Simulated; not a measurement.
# Graphene (one flat sheet of C in a cell with vacuum): energy against volume

C (space group P6/mmm)

```cif
data_C2
_chemical_formula_sum 'C2'
_space_group_name_H-M_alt 'P6/mmm'
_space_group_IT_number 191
_space_group_name_Hall '-P 6 2'
_cell_length_a 2.45535
_cell_length_b 2.45535
_cell_length_c 19.99657
_cell_angle_alpha 90.000
_cell_angle_beta 90.000
_cell_angle_gamma 120.000
loop_
_atom_site_label
_atom_site_type_symbol
_atom_site_symmetry_multiplicity
_atom_site_Wyckoff_symbol
_atom_site_fract_x
_atom_site_fract_y
_atom_site_fract_z
_atom_site_occupancy
C1 C 2 c 0.33333 0.66667 0.00000 1
```

The cell holds a single graphene sheet, repeated every 20 Å along c with vacuum between. E(V) scan at fixed shape, V₀ the volume above, vacuum included. The energy changes come from stretching or squeezing the sheet in its plane. Pressures, volumes and the modulus are averages over the whole cell: they depend on the chosen height of the vacuum and aren't properties of a bulk carbon crystal. The sheet is held flat, though a free one could buckle under compression. Symmetry pins the atoms to their sites.

Level of theory: r2SCAN+rVV10 (plane waves to 500 eV, PAW, scalar-relativistic). k mesh 15×15×2 (Γ-centred), Fermi-Dirac smearing 0.05 eV. E stands for the smeared free energy. Compression counts positive. With the shape held, the vacuum scales along with the sheet. C was relaxed with its symmetry unable to fall. The starting structure comes from the Materials Project. ΔE is measured from the relaxed starting cell.

```tsv
V/V₀	ΔE (eV/atom)	P (GPa)
0.840	0.260	11.4
0.880	0.137	7.7
0.920	0.057	4.6
0.960	0.013	2.1
1.000	0.000	0.0
1.040	0.012	-1.8
1.080	0.044	-3.2
1.120	0.095	-4.4
1.160	0.159	-5.5
```

Read from the data:

| Quantity | Result |
|---|---|
| Pressure at the smallest volume | 11.4 GPa |
| Energy cost of the largest compression | 260 meV/atom |
| Energy cost of the largest expansion | 159 meV/atom |
| Modulus B₀ averaged over the cell with its vacuum, at fixed cell shape (third-order Birch-Murnaghan fit) | 48.0 GPa |
| Pressure derivative B₀′ (fit) | 3.5 |
| Equilibrium volume of the fit | 52.21 Å³/atom |
| Pressure for 5 % compression (fit) | 2.7 GPa |

(A scan under strain: stresses follow from slopes of the energy per volume, elastic moduli from its curvatures.)
